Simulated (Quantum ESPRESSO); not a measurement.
Field gradients of CaBr$_{2}$ from a PBE PAW density (pw.x of a modified build of Quantum ESPRESSO, JTH datasets) with the all-electron reconstruction of Petrilli and co-workers. The input of pw.x:

```
&CONTROL
  calculation = 'scf'
  prefix = 'x'
  pseudo_dir = './pseudo'
  outdir = './out'
  tprnfor = .true.
/
&SYSTEM
  ibrav = 0
  nat = 6
  ntyp = 2
  ecutwfc = 40
  ecutrho = 160
  occupations = 'fixed'
  nbnd = 28
/
&ELECTRONS
  conv_thr = 1e-11
/
ATOMIC_SPECIES
Ca 40.078 Ca.GGA_PBE-JTH.UPF
Br 79.904 Br.GGA_PBE-JTH.UPF
CELL_PARAMETERS angstrom
    6.654970000000     0.000000000000     0.000000000000
    0.000000000000     6.905530000000     0.000000000000
    0.000000000000     0.000000000000     4.365770000000
ATOMIC_POSITIONS crystal
Ca     0.000000000000     0.000000000000     0.000000000000
Ca     0.500000000000     0.500000000000     0.500000000000
Br     0.271300472654     0.331660567560     0.000000000000
Br     0.728699527346     0.668339432440     0.000000000000
Br     0.771300472654     0.168339432440     0.500000000000
Br     0.228699527346     0.831660567560     0.500000000000
K_POINTS automatic
4 4 5 0 0 0
```
The cell was made here from a computed Materials Project entry: Br3 and its equivalents moved by 0.04 Å along (-0.69, 0.72, 0.00), space group kept. The parent is CaBr2 in Pnnm; whether this form has been observed was not checked. Stability against distortions was not tested.

Vzz is the sum of three terms, each taken along its main axis: the smooth valence density, the ions (nucleus and frozen core) with the augmentation charges of all other spheres, and the all-electron minus smooth density in the atom's own sphere. The split hangs on the datasets.  Cores are frozen. Against all-electron runs on small test molecules, this scheme's |Vzz| missed by −5 % on Br. Ca had no test against all-electron runs.

| site | smooth valence density | ions and other spheres | own sphere | Vzz (a.u.) |
|---|---|---|---|---|
| Ca (atoms 1, 2) | -0.056 | 0.057 | … | … |
| Br (atoms 3, 4, 5, 6) | 0.118 | -0.147 | … | … |

**Question.** Some entries are withheld; supply them.

**Answer.** 
- Ca (atoms 1, 2), own sphere: -0.068
- Ca (atoms 1, 2), Vzz (a.u.): -0.067
- Br (atoms 3, 4, 5, 6), own sphere: -1.176
- Br (atoms 3, 4, 5, 6), Vzz (a.u.): -1.205
